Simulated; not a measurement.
Input:

Input:
```yaml
crystal:
  lattice:
    - [6.1660850442, 0.0, 0.0]
    - [0.0, 3.4741464006, 0.0]
    - [-2.3621619699, 0.0, 6.1672356997]
  atoms:
    - { symbol: Li, position: [0.3305348587, 0.2403890803, 0.7982355016] }
    - { symbol: Li, position: [0.6694651413, 0.7403890803, 0.2017644984] }
    - { symbol: V, position: [0.1497264622, 0.2399991381, 0.2310961193] }
    - { symbol: V, position: [0.8502735378, 0.7399991381, 0.7689038807] }
    - { symbol: O, position: [0.0965384216, 0.7401457455, 0.1513577623] }
    - { symbol: O, position: [0.9034615784, 0.2401457455, 0.8486422377] }
    - { symbol: O, position: [0.3016582103, 0.2400164549, 0.4821260817] }
    - { symbol: O, position: [0.6983417897, 0.7400164549, 0.5178739183] }
    - { symbol: F, position: [0.1462987041, 0.740235892, 0.7480683771] }
    - { symbol: F, position: [0.8537012959, 0.240235892, 0.2519316229] }
    - { symbol: F, position: [0.6113850842, 0.7402036893, 0.885918477] }
    - { symbol: F, position: [0.3886149158, 0.2402036893, 0.114081523] }
kpoints:
  mp_grid: { grid: [4, 6, 4] }
hamiltonian:
  xc: hse06
  pseudopotentials: { kind: paw }
scf:
  occupations: { method: gaussian, width: 0.01 }
relax:
  f_tol: 0.01
  max_steps: 60
  cell: { stress_tol: 0.06 }
output: { eigenvalues: true }
```

Output (shortened):

```
Pseudopotential: Li, paw, valence charge 3
Pseudopotential: V, paw, valence charge 13
Pseudopotential: O, paw, valence charge 6
Pseudopotential: F, paw, valence charge 7
Functional definition: HSE06
Crystal: 12 atoms, lattice volume = 132.114 Å³
Basis set: ecut = 420 eV, 2585 PW (Γ), exchange–correlation on 90×48×90 points (8 copies of the dense FFT grid, shifted against one another)
Bands: 54, of which v1, the nominal top of the filled ones, is band 42 counted from 1 (41 counted from 0)
Symmetry: 2 space group operations
Space group: P21 (ITA 4), of the structure as read, at distance tolerance 5.1e-5 Å
k-points: 40 of 96 (time reversal used)
SCF 1 converged in 12 iterations: F = -11747.860338 eV  dr2 = 9.00e-12
Crystal: 12 atoms, lattice volume = 132.114 Å³
Exchange kernel: α = 0.2500, screened, ω = 0.2079 Å⁻¹, Wigner–Seitz truncation, v(0) = 1046.5508 eV·Å³, q-mesh 4×6×4, nearest image of the exchange supercell L …
Frozen-core exchange: fock
SCF 2 stopped early in 9 iterations: F = -11743.420551 eV  dr2 = 1.36e-5
  Residual-converged pass: ⟨swp⟩=4.0  Hψ=6107  notcnv=0  max |occ|·‖R‖ = 6.0e-6 eV (tolerance 6.7e-6 eV)  dr2=1.30e-5  dr2_onsite=1.08e-6  max |Δocc| = 0.0e0
hybrid outer 1: dexx = +5.483e-2 eV, tail = 2.30e-4 eV
Crystal: 12 atoms, lattice volume = 132.114 Å³
Exchange kernel: α = 0.2500, screened, ω = 0.2079 Å⁻¹, Wigner–Seitz truncation, v(0) = 1046.5508 eV·Å³, q-mesh 4×6×4, nearest image of the exchange supercell L …
Frozen-core exchange: fock
SCF 3 stopped early in 9 iterations: F = -11743.419916 eV  dr2 = 1.76e-9
  Residual-converged pass: ⟨swp⟩=3.0  Hψ=4231  notcnv=0  max |occ|·‖R‖ = 9.0e-7 eV (tolerance 1.0e-6 eV)  dr2=1.77e-9  dr2_onsite=1.56e-10  max |Δocc| = 0.0e0
hybrid outer 2: dexx = +6.208e-6 eV, tail = 1.12e-7 eV, Δε = 3.84e-3 eV (about 9.78e-5 eV left of the loop's levels), ΔF = 6.38e-2 eV/Å (tail 7.48e-3)
Crystal: 12 atoms, lattice volume = 132.114 Å³
Exchange kernel: α = 0.2500, screened, ω = 0.2079 Å⁻¹, Wigner–Seitz truncation, v(0) = 1046.5508 eV·Å³, q-mesh 4×6×4, nearest image of the exchange supercell L …
Frozen-core exchange: fock
SCF 4 converged in 5 iterations: F = -11743.419916 eV  dr2 = 3.27e-11
  Residual-converged pass: ⟨swp⟩=3.0  Hψ=5121  notcnv=0  max |occ|·‖R‖ = 2.3e-7 eV (tolerance 2.8e-7 eV)  dr2=3.78e-11  dr2_onsite=3.66e-12  max |Δocc| = 0.0e0
hybrid outer 3: dexx = +5.584e-9 eV, tail = 1.57e-10 eV, Δε = 3.48e-4 eV (about 1.45e-5 eV left of the loop's levels), ΔF = 1.25e-3 eV/Å (tail 2.18e-4)
relax step   1: F+E_penalty+E_count = -11743.41991640 eV  Δ(F+E_penalty+E_count) = +0.000e0 eV  max|allowed force component| = 1.355e0 eV/Å  Δτ_max = 0.0000 Å  P = -2.199 GPa  Ω = 132.114 Å³  (35 SCF iters, accepted)
Crystal: 12 atoms, lattice volume = 132.647 Å³
Basis set: ecut = 420 eV, 2593 PW (Γ), exchange–correlation on 90×48×90 points (8 copies of the dense FFT grid, shifted against one another)
Exchange kernel: α = 0.2500, screened, ω = 0.2079 Å⁻¹, Wigner–Seitz truncation, v(0) = 1046.5430 eV·Å³, q-mesh 4×6×4, nearest image of the exchange supercell L …
Frozen-core exchange: fock
SCF 5 stopped early in 7 iterations: F = -11743.466857 eV  dr2 = 3.97e-5
  Residual-converged pass: ⟨swp⟩=4.0  Hψ=5643  notcnv=0  max |occ|·‖R‖ = 6.5e-6 eV (tolerance 6.7e-6 eV)  dr2=3.97e-5  dr2_onsite=2.50e-6  max |Δocc| = 0.0e0
hybrid outer 1: dexx = +1.795e-1 eV, tail = 1.38e-3 eV
Crystal: 12 atoms, lattice volume = 132.647 Å³
Exchange kernel: α = 0.2500, screened, ω = 0.2079 Å⁻¹, Wigner–Seitz truncation, v(0) = 1046.5430 eV·Å³, q-mesh 4×6×4, nearest image of the exchange supercell L …
[...]
hybrid outer 1: dexx = +3.167e-7 eV, tail = 3.96e-9 eV
Crystal: 12 atoms, lattice volume = 134.111 Å³
Exchange kernel: α = 0.2500, screened, ω = 0.2079 Å⁻¹, Wigner–Seitz truncation, v(0) = 1046.5471 eV·Å³, q-mesh 4×6×4, nearest image of the exchange supercell L …
Frozen-core exchange: fock
SCF 77 converged in 2 iterations: F = -11743.474729 eV  dr2 = 2.68e-11
  Residual-converged pass: ⟨swp⟩=3.0  Hψ=4602  notcnv=0  max |occ|·‖R‖ = 2.6e-7 eV (tolerance 2.8e-7 eV)  dr2=2.54e-11  dr2_onsite=2.21e-12  max |Δocc| = 0.0e0
hybrid outer 2: dexx = +5.423e-11 eV, tail = 5.87e-11 eV, Δε = 1.28e-5 eV (about 1.52e-6 eV left of the loop's levels), ΔF = 3.78e-5 eV/Å (tail 1.51e-4)
the result that the run told at F = -11743.47472873 eV no longer stands …
relax step  25: F+E_penalty+E_count = -11743.47472873 eV  Δ(F+E_penalty+E_count) = -7.597e-4 eV  max|allowed force component| = 4.861e-3 eV/Å  Δτ_max = 0.0000 Å  P = +0.026 GPa  Ω = 134.111 Å³  stress off target by 7.39e-2 GPa  SCF on the basis re-selected at …
Crystal: 12 atoms, lattice volume = 134.221 Å³
Exchange kernel: α = 0.2500, screened, ω = 0.2079 Å⁻¹, Wigner–Seitz truncation, v(0) = 1046.5463 eV·Å³, q-mesh 4×6×4, nearest image of the exchange supercell L …
Frozen-core exchange: fock
SCF 78 stopped early in 9 iterations: F = -11743.474501 eV  dr2 = 5.37e-8
  Residual-converged pass: ⟨swp⟩=3.0  Hψ=4367  notcnv=0  max |occ|·‖R‖ = 6.5e-6 eV (tolerance 6.7e-6 eV)  dr2=5.40e-8  dr2_onsite=3.44e-9  max |Δocc| = 0.0e0
hybrid outer 1: dexx = +1.460e-3 eV, tail = 9.46e-6 eV
Crystal: 12 atoms, lattice volume = 134.221 Å³
Exchange kernel: α = 0.2500, screened, ω = 0.2079 Å⁻¹, Wigner–Seitz truncation, v(0) = 1046.5463 eV·Å³, q-mesh 4×6×4, nearest image of the exchange supercell L …
Frozen-core exchange: fock
SCF 79 converged in 6 iterations: F = -11743.474444 eV  dr2 = 1.10e-10
  Residual-converged pass: ⟨swp⟩=3.0  Hψ=4756  notcnv=0  max |occ|·‖R‖ = 2.5e-7 eV (tolerance 2.8e-7 eV)  dr2=1.16e-10  dr2_onsite=4.22e-12  max |Δocc| = 0.0e0
hybrid outer 2: dexx = +2.212e-7 eV, tail = 6.17e-9 eV, Δε = 9.12e-4 eV (about 2.41e-5 eV left of the loop's levels), ΔF = 1.96e-2 eV/Å (tail 3.31e-3)
Crystal: 12 atoms, lattice volume = 134.221 Å³
Exchange kernel: α = 0.2500, screened, ω = 0.2079 Å⁻¹, Wigner–Seitz truncation, v(0) = 1046.5463 eV·Å³, q-mesh 4×6×4, nearest image of the exchange supercell L …
Frozen-core exchange: fock
SCF 80 converged in 2 iterations: F = -11743.474444 eV  dr2 = 6.03e-11
  Residual-converged pass: ⟨swp⟩=3.0  Hψ=4341  notcnv=0  max |occ|·‖R‖ = 2.7e-7 eV (tolerance 2.8e-7 eV)  dr2=6.11e-11  dr2_onsite=5.31e-12  max |Δocc| = 0.0e0
hybrid outer 3: dexx = +1.382e-10 eV, tail = 1.34e-10 eV, Δε = 1.54e-5 eV (about 2.87e-6 eV left of the loop's levels), ΔF = 7.32e-4 eV/Å (tail 2.62e-4)
relax step  26: F+E_penalty+E_count = -11743.47444399 eV  Δ(F+E_penalty+E_count) = +2.847e-4 eV  max|allowed force component| = 5.665e-3 eV/Å  Δτ_max = 0.0023 Å  P = +0.008 GPa  Ω = 134.221 Å³  energy of the carried Pulay correction = -3.298e-4 eV  (17 SCF iters, accepted)
Crystal: 12 atoms, lattice volume = 134.221 Å³
Exchange kernel: α = 0.2500, screened, ω = 0.2079 Å⁻¹, Wigner–Seitz truncation, v(0) = 1046.5463 eV·Å³, q-mesh 4×6×4, nearest image of the exchange supercell L …
Frozen-core exchange: fock
SCF 81 converged in 6 iterations: F = -11743.474805 eV  dr2 = 1.04e-10
  Residual-converged pass: ⟨swp⟩=3.0  Hψ=4246  notcnv=0  max |occ|·‖R‖ = 2.7e-7 eV (tolerance 2.8e-7 eV)  dr2=1.07e-10  dr2_onsite=1.23e-11  max |Δocc| = 0.0e0
hybrid outer 1: dexx = +1.739e-7 eV, tail = 1.82e-9 eV
Crystal: 12 atoms, lattice volume = 134.221 Å³
Exchange kernel: α = 0.2500, screened, ω = 0.2079 Å⁻¹, Wigner–Seitz truncation, v(0) = 1046.5463 eV·Å³, q-mesh 4×6×4, nearest image of the exchange supercell L …
Frozen-core exchange: fock
SCF 82 converged in 2 iterations: F = -11743.474805 eV  dr2 = 4.89e-11
  Residual-converged pass: ⟨swp⟩=3.0  Hψ=4750  notcnv=0  max |occ|·‖R‖ = 2.5e-7 eV (tolerance 2.8e-7 eV)  dr2=5.74e-11  dr2_onsite=4.05e-12  max |Δocc| = 0.0e0
hybrid outer 2: dexx = +7.310e-11 eV, tail = 1.06e-10 eV, Δε = 1.59e-5 eV (about 1.76e-6 eV left of the loop's levels), ΔF = 2.83e-5 eV/Å (tail 1.46e-4)
relax step  27: F+E_penalty+E_count = -11743.47480537 eV  Δ(F+E_penalty+E_count) = -3.614e-4 eV  max|allowed force component| = 5.657e-3 eV/Å  Δτ_max = 0.0000 Å  P = +0.010 GPa  Ω = 134.221 Å³  stress off target by 2.64e-2 GPa  SCF on the basis re-selected at …
hybrid SCF converged: 2 outer / 8 inner (+0 warm-up), last move |dexx| = 7.31e-11 eV, tail = 1.06e-10 eV
Stability not checked (fock_operator)
Free energy (F): -11743.474805 eV
Frozen-core exchange: fock
Harris-Foulkes:  -11743.474805 eV  (|F-HF|=3.82e-11)
Internal energy: -11743.474805 eV  (E = F + TS)
E sigma→0 (E₀):  -11743.474805 eV
Fermi energy:    3.985961 eV
--- Per-component energies (eV) ---
  E_band       = -1234.199681
  E_kinetic    = 2254.722750
  E_local      = -7883.503896  (includes V_loc(G=0)·N_el)
  E_nonlocal   = 298.917054
  E_hartree    = 3125.251493
  E_xc         = -719.428476
  E_vxc        = -909.989588  (∫ρ·V_xc dr)
  E_exx        = -298.538213  (= α·E_x^exact, valence–valence)
  E_paw        = -3569.270746  (= ΣΔE_a)
  E_vpaw       = -647.791083  (= ΣTr[D̂ρ^β])
  E_aug_tail   = 0.018407  (compensation charges beyond the density's cutoff)
  E_ewald      = -4951.054407
  E_core_change = -0.588775  (= ΣΔE_core)
  E_smearing   =  0.000000  (= −TS)
  E_closure    = 0.000004  (closes the sum)
  Σ components = -11743.474805   (vs F -11743.474805, Δ=1.82e-12)
--- Forces (eV/Å), atoms counted from 1 ---
  atom   1  Li    -0.00051004    -0.00045420     0.00227516
  atom   2  Li     0.00051004    -0.00045420    -0.00227516
  atom   3  V      0.00565674    -0.00043499     0.00322053
  atom   4  V     -0.00565674    -0.00043499    -0.00322053
  atom   5  O     -0.00099136    -0.00008682     0.00052768
  atom   6  O      0.00099136    -0.00008682    -0.00052768
  atom   7  O      0.00083691     0.00042404    -0.00080302
  atom   8  O     -0.00083691     0.00042404     0.00080302
  atom   9  F      0.00435421     0.00012221     0.00136179
  atom  10  F     -0.00435421     0.00012221    -0.00136179
  atom  11  F      0.00139880     0.00040690     0.00063098
  atom  12  F     -0.00139880     0.00040690    -0.00063098
  max |Σ_I F_I| component: 4.57e-5 eV/Å
--- Stress (GPa, compression-positive) ---
        0.001751       0.000000       0.014276
        0.000000       0.010144       0.000000
        0.014274       0.000000       0.018169
  P = ⅓ Tr σ = 0.0100 GPa (0.100 kbar)
--- Band table (eV; the first three rows and the last of 40) ---
  k-point 0: bands = ["-66.5277", "-66.5254", "-42.8947", "-42.8914", "-39.0008", "-38.9704", "-38.6743", "-38.6711", "-38.6502", "-38.6428", "-21.4212", "-21.1955", "-20.9531", "-20.8795", "-16.4066", "-15.8120", "-15.4789", "-15.3333", "-3.0021", "-2.8689", …
  k-point 1: bands = ["-66.5277", "-66.5254", "-42.8946", "-42.8915", "-39.0005", "-38.9706", "-38.6744", "-38.6709", "-38.6503", "-38.6428", "-21.4142", "-21.2039", "-20.9595", "-20.8716", "-16.4000", "-15.8270", "-15.4987", "-15.3064", "-3.0279", "-2.7132", …
  k-point 2: bands = ["-66.5277", "-66.5254", "-42.8946", "-42.8915", "-39.0002", "-38.9709", "-38.6745", "-38.6708", "-38.6502", "-38.6428", "-21.4066", "-21.2129", "-20.9647", "-20.8648", "-16.3932", "-15.8423", "-15.5126", "-15.2851", "-3.0487", "-2.5939", …
  k-point 39: bands = ["-66.5232", "-66.5232", "-42.8901", "-42.8901", "-38.9823", "-38.9823", "-38.7408", "-38.7408", "-38.6641", "-38.6641", "-21.1663", "-21.1663", "-21.0028", "-21.0028", "-15.4633", "-15.4633", "-15.2106", "-15.2106", "-2.7291", …
--- Relaxed structure (24 steps of the walk, 22 accepted, 3 SCFs on fresh bases) ---
  F+E_penalty+E_count = -11743.47480537 eV   max|allowed force component| = 5.657e-3 eV/Å   (the final SCF, on the basis selected at the relaxed cell)
  cell:  # Å, volume = 134.2208 Å³
    - [6.229325909518413, 0.0, 0.0286262323747201]
    - [0.0, 3.464463119063046, 0.0]
    - [-2.3577573022614784, 0.0, 6.2084849602269365]
  atoms:
    - { symbol: Li, position: [0.31892711838895943, 0.24309272282088074, 0.7995274876142227] }
    - { symbol: Li, position: [0.6810728816110402, 0.7430927228208803, 0.20047251238577726] }
    - { symbol: V, position: [0.15138587920349447, 0.22567985682208117, 0.2335384437526682] }
    - { symbol: V, position: [0.8486141207965054, 0.7256798568220808, 0.7664615562473318] }
    - { symbol: O, position: [0.09711181664640126, 0.7441151166888023, 0.1546408285922428] }
    - { symbol: O, position: [0.9028881833535984, 0.2441151166888024, 0.8453591714077573] }
    - { symbol: O, position: [0.2970744891531145, 0.2268714247014404, 0.47850627307997917] }
    - { symbol: O, position: [0.7029255108468856, 0.72687142470144, 0.5214937269200208] }
    - { symbol: F, position: [0.14309700550635193, 0.7490972456601972, 0.7473945225052943] }
    - { symbol: F, position: [0.8569029944936476, 0.2490972456601972, 0.2526054774947055] }
    - { symbol: F, position: [0.615470281523079, 0.7521336334065974, 0.885323736240661] }
    - { symbol: F, position: [0.38452971847692097, 0.25213363340659767, 0.11467626375933905] }
```

Space group P2_1. The workflow started from a Materials Project entry (that database holds measured and hypothetical structures alike); the Crystallography Open Database copy checked does not list it. Whether it is the stable phase at ambient conditions was not checked. The start lay almost exactly on the mirror-symmetric P2_1/m, and the atoms moved off the mirror plane during the relaxation; the relaxed cell still lies within 0.15 Å of P2_1/m. The HSE06 relaxation kept the P2_1 symmetry of its start; whether a distortion that breaks P2_1 lowers the energy is not shown. No spin polarisation was allowed.

Potentials: the later of the program's two PAW sets.

The program is a plane-wave DFT code.
